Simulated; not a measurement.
Input file for the program:

Input:
```yaml
crystal:
  lattice:
    - [0.0, 2.753058922, 2.753058922]
    - [2.753058922, 0.0, 2.753058922]
    - [2.753058922, 2.753058922, 0.0]
  atoms:
    - { symbol: Ga, position: [0.0, 0.0, 0.0] }
    - { symbol: P, position: [0.75, 0.75, 0.75] }
kpoints:
  mp_grid: { grid: [9, 9, 9] }
  band_path:
    path:
      - [[0.0, 0.0, 0.0], [0.5, 0.0, 0.5], [0.625, 0.25, 0.625]]  # Γ-X-U
      - [[0.375, 0.375, 0.75], [0.0, 0.0, 0.0], [0.5, 0.5, 0.5], [0.5, 0.25, 0.75], [0.5, 0.0, 0.5]]  # K-Γ-L-W-X
      - [VBM, CBM]
    npoints: 18
basis: { xc_grid: 2 }
hamiltonian:
  xc: pbe
  pseudopotentials: { kind: paw }
scf:
  n_extra_bands: 8
  convergence: { dr2_threshold: 0.0000000001 }
  occupations: { method: fixed }
checkpoint: { write: static.run }
output:
  forces: true
  stress: true
  eigenvalues: true
  cutoff_correction: 700 eV
  dos:
    e_range: [-15.0, 12.0]
    de: 0.05
    nscf_kmesh: { grid: [13, 13, 13] }
    projected: { site_lists: { cell: [Ga, P] } }
```

Output (shortened):

```
Pseudopotential: Ga, paw, valence charge 13
Pseudopotential: P, paw, valence charge 5
Functional definition: PBE
Crystal: 2 atoms, lattice volume = 41.733 Å³
Basis set: ecut = 420 eV, 869 PW (Γ), exchange–correlation on 54×54×54 points (8 copies of the dense FFT grid, shifted against one another)
Bands: 17, of which v1, the nominal top of the filled ones, is band 9 counted from 1 (8 counted from 0)
Symmetry: 24 space group operations
Space group: F-43m (ITA 216), of the structure as read, at distance tolerance 3.5e-5 Å
k-points: 35 of 729 (time reversal used)
SCF iter   1: F=—  HF=-4539.559599 eV  |F-HF|=—  |Δ(HF+E_count)|=         —  Δρ=1.71e-3  dr2=1.57e-3  ethr=1.77e-3  ⟨swp⟩=5.0  Hψ=2822  notcnv=0  defer=201
preconditioner: auto → none
SCF iter   2: F=—  HF=-4539.559027 eV  |F-HF|=—  |Δ(HF+E_count)|=   5.71e-4  Δρ=1.40e-3  dr2=5.63e-4  ethr=8.74e-6  ⟨swp⟩=2.7  Hψ=1311  notcnv=0  defer=205
SCF iter   3: F=—  HF=-4539.558770 eV  |F-HF|=—  |Δ(HF+E_count)|=   2.57e-4  Δρ=4.68e-4  dr2=7.50e-5  ethr=3.13e-6  ⟨swp⟩=2.0  Hψ=880  notcnv=0  defer=204
SCF iter   4: F=—  HF=-4539.558824 eV  |F-HF|=—  |Δ(HF+E_count)|=   5.41e-5  Δρ=1.55e-4  dr2=6.23e-6  ethr=4.17e-7  ⟨swp⟩=2.0  Hψ=872  notcnv=0  defer=201
SCF iter   5: F=—  HF=-4539.558826 eV  |F-HF|=—  |Δ(HF+E_count)|=   2.11e-6  Δρ=3.51e-5  dr2=7.10e-7  ethr=3.46e-8  ⟨swp⟩=2.0  Hψ=797  notcnv=0  defer=190
SCF iter   6: F=—  HF=-4539.558825 eV  |F-HF|=—  |Δ(HF+E_count)|=   1.63e-6  Δρ=1.34e-5  dr2=4.65e-8  ethr=3.95e-9  ⟨swp⟩=2.0  Hψ=652  notcnv=0  defer=191
SCF iter   7: F=—  HF=-4539.558825 eV  |F-HF|=—  |Δ(HF+E_count)|=   5.78e-8  Δρ=3.38e-6  dr2=2.16e-9  ethr=2.58e-10  ⟨swp⟩=2.3  Hψ=826  notcnv=0  defer=190
SCF iter   8: F=-4539.558825 eV  HF=-4539.558825 eV  |F-HF|=9.09e-11  |Δ(HF+E_count)|=  1.82e-11  Δρ=6.56e-7  dr2=9.12e-11  ethr=1.00e-12  ⟨swp⟩=10.3  Hψ=4495  notcnv=0
SCF 1 converged in 8 iterations: F = -4539.558825 eV  dr2 = 9.12e-11
NSCF: frozen V_eff on 16 k-points
NSCF: frozen V_eff on 16 k-points
NSCF: frozen V_eff on 16 k-points
NSCF: frozen V_eff on 16 k-points
NSCF: frozen V_eff on 1 k-points
NSCF: frozen V_eff on 5 k-points
NSCF: frozen V_eff on 10 k-points
NSCF: frozen V_eff on 10 k-points
NSCF: frozen V_eff on 5 k-points
NSCF: frozen V_eff on 2 k-points
NSCF: frozen V_eff on 2 k-points
NSCF: frozen V_eff on 129 k-points
NSCF: frozen V_eff on 84 k-points
SCF converged after 8 iterations
Free energy (F): -4539.558825 eV
Harris-Foulkes:  -4539.558825 eV  (|F-HF|=9.09e-11)
Internal energy: -4539.558825 eV  (E = F + TS)
E sigma→0 (E₀):  -4539.558825 eV
Estimated correction to a cutoff of 700 eV: -0.002206 eV
Fermi energy:    6.705916 eV
--- Per-component energies (eV) ---
  E_band       = -63.782433
  E_kinetic    = 185.367253
  E_local      = -2220.799038  (includes V_loc(G=0)·N_el)
  E_nonlocal   = 458.823247
  E_hartree    = 1025.289287
  E_xc         = -130.304139
  E_vxc        = -118.400358  (∫ρ·V_xc dr)
  E_paw        = -2558.549562  (= ΣΔE_a)
  E_vpaw       = -419.351456  (= ΣTr[D̂ρ^β])
  E_aug_tail   = -0.000085  (compensation charges beyond the density's cutoff)
  E_ewald      = -1299.385787
  E_smearing   =  0.000000  (= −TS)
  E_closure    = 0.000000  (closes the sum)
  Σ components = -4539.558825   (vs F -4539.558825, Δ=0.00e0)
  [band-id]    e_kinetic+e_local+e_nonlocal+2·e_hartree+e_vxc+e_vpaw+e_augmentation_tail = -63.781865   (vs E_band -63.782433, Δ=5.68e-4)
--- Forces (eV/Å), atoms counted from 1 ---
  atom   1  Ga     0.00000000     0.00000000     0.00000000
  atom   2  P      0.00000000     0.00000000     0.00000000
  max |Σ_I F_I| component: 1.30e-16 eV/Å
--- Stress (GPa, compression-positive) ---
        0.000055       0.000000       0.000000
        0.000000       0.000055       0.000000
        0.000000       0.000000       0.000055
  P = ⅓ Tr σ = 0.0001 GPa (0.001 kbar)
--- Band table (eV; the first three rows and the last of 35) ---
  k-point 0: bands = ["-7.7767", "-7.7767", "-7.7767", "-7.6861", "-7.6861", "-5.5610", "6.7059", "6.7059", "6.7059", "8.2843", "10.5985", "10.5985", "10.5985", "15.3835", "16.3877", "16.3877", "19.0532"]
  k-point 1: bands = ["-7.7863", "-7.7733", "-7.7733", "-7.6862", "-7.6862", "-5.4070", "5.3244", "6.5284", "6.5284", "8.9543", "10.8726", "10.8726", "10.9731", "15.8783", "15.8783", "16.1116", "18.4876"]
  k-point 2: bands = ["-7.8091", "-7.7654", "-7.7654", "-7.6854", "-7.6854", "-4.9649", "3.3671", "6.1633", "6.1633", "8.8452", "11.3515", "11.3515", "12.4591", "15.5481", "15.5481", "16.6532", "19.0547"]
  k-point 34: bands = ["-7.8650", "-7.7420", "-7.7237", "-7.6995", "-7.6778", "-2.7577", "0.3703", "3.1473", "3.7645", "11.0168", "11.3757", "12.2972", "13.9467", "17.0393", "18.5403", "20.0459", "21.0363"]
```

Cost: very roughly 12 core-seconds on shared cores.

The cell was relaxed with PBE under the symmetry of its start. Scalar-relativistic: spin–orbit coupling is off unless named, which matters more the heavier the elements.

Potentials: the later of the program's two PAW sets.

The program is a plane-wave DFT code.
